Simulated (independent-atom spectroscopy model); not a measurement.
Angle-resolved photoemission from 0.78 nm Hf on GaAs

Simulated: angle-resolved photoelectron peak ratio of a uniform film on a substrate, with effective attenuation lengths from TPP-2M inelastic mean free paths (nominal band gaps) corrected for elastic scattering by the single-scattering albedo, Dirac-Hartree-Slater cross sections, magic-angle geometry in the dipole approximation. Angles are from the surface normal. Film Hf (11.77 g/cm³) on GaAs (5.32 g/cm³), photon energy 1486.7 eV, peaks Hf 4d5/2 (film) and Ga 2p3/2 (substrate).

Attenuation lengths: 1.94 nm for the film peak in the film, 0.850 nm for the substrate peak in the film and 0.826 nm in the substrate.

The ratio is R = R∞·[1 − exp(−d/(L_f cos θ))]/exp(−d/(L_s cos θ)), with L_f and L_s the first two lengths and R∞ = 1.747 the ratio of the bulk signals, which holds the third.

```
emission angle (°)  film/substrate ratio
                 0                  1.45
                10                  1.49
                20                  1.62
                30                  1.87
                40                  2.37
                45                  2.78
                50                  3.39
                55                  4.36
```
